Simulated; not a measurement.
Task: NiSb (NiAs type, space group No. 194) is relaxed with plane-wave PAW PBE. What lattice parameters of the conventional cell result?

Result: a = 3.974 Å, c = 5.159 Å.

Task: Is it a metal or does it have a gap at this level?

Result: No gap at this level.

Space group P6_3/mmc (NiAs type). Symmetry was held in the PBE relaxation. The workflow began spin-polarised and lost its moments. Spin–orbit coupling is left out wherever it is not named.

Potentials: the later of the program's two PAW sets.
